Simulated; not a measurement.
## EuMn (CsCl-type structure)

The computed numbers are results of PBE+U (U_eff = 6 eV on Eu 4f), scalar-relativistic (collinear spin) in a plane-wave PAW code at 420 eV, Γ-centred 8×8×8 mesh, 0.05 eV Gaussian smearing; PAW files: the program's generated set soft_2.

```
Eu Mn
1.0
     3.75956    0.00000    0.00000
     0.00000    3.75956    0.00000
     0.00000    0.00000    3.75956
Eu Mn
1 1
Direct
  0.00000 0.00000 0.00000
  0.50000 0.50000 0.50000
```

This is a trial structure made by placing the elements on a prototype's sites, so it needn't be the stable form.

Magnetic state: ferrimagnetic, site spin moments Eu 7.07; Mn -3.96 μB.

The cell above was scaled in volume, its shape and atoms being fixed by the lattice's symmetry. Energies are counted from the cell above.

Cell and atoms are those of this level's equilibrium.

```csv
V (Å³/atom),ΔE (meV/atom),P from the stress (GPa)
25.108,6.82,1.71
25.507,3.30,1.15
26.038,0.68,0.52
26.569,0.00,0.02
27.101,0.62,-0.40
27.632,2.69,-0.84
28.429,8.31,-1.42
29.226,16.70,-2.01
```

Task: Do the energies and the pressures agree? Compare −ΔE/ΔV between neighbouring points (1 meV/Å³ = 0.1602 GPa) with the mean of their pressures.

Result: 
| interval (Å³/atom) | −ΔE/ΔV (GPa) | mean P (GPa) |
| --- | --- | --- |
| 25.11 to 25.51 | 1.4 | 1.4 |
| 25.51 to 26.04 | 0.8 | 0.8 |
| 26.04 to 26.57 | 0.2 | 0.3 |
| 26.57 to 27.10 | -0.2 | -0.2 |
| 27.10 to 27.63 | -0.6 | -0.6 |
| 27.63 to 28.43 | -1.1 | -1.1 |
| 28.43 to 29.23 | -1.7 | -1.7 |
They differ by 0.06 GPa at most.

Task: What do the two routes give for V0, B0 and B0′?

Result: A third-order Birch–Murnaghan fit of the energies: V0 = 26.59 Å³/atom, B0 = 24 GPa, B0′ = 3.9. A polynomial of P in ln V, with B = −dP/d ln V at P = 0: V0 = 26.59 Å³/atom, B0 = 24 GPa, B0′ = 6.3. The two B0′ disagree, so these points don't fix it: the range is narrow, and mesh and smearing noise enter a third derivative strongly.

B0·V0 = 24.1 GPa × 26.59 Å³ = 4.00 eV/atom sets the scale: near the minimum ΔE ≈ ½ B0 V0 x², with x = V/V0 − 1, and a pressure of 0.24 GPa squeezes the volume by about 1 %. At the ends of the curve: x = −5.6 % predicts 6.3 meV/atom and the run gives 6.8; x = +9.9 % predicts 19.6 meV/atom and the run gives 16.7. The curve is steeper than the parabola on the compressed side and flatter on the expanded side: the bulk modulus rises with pressure.

With a Hubbard U or exact exchange the result depends on the state in which the open shell ends, and a lower one can't be excluded. No spin–orbit coupling, a notable omission for heavy elements. Site moments are of spin, integrated over atomic spheres.

Time and hardware: 8 of the runs behind this (inputs of 2 atoms) needed 5.2 to 15 s of wall time each (median 5.6 s), on 2 threads of Arm Neoverse V2. Launch command: `dft run input.yaml --threads 2 --pin off --max-ram 2662MiB --backend cpu --events-out ev --progress --plain --runs-dir out`. The hosts were shared, so the times are rough. The program was a development build.
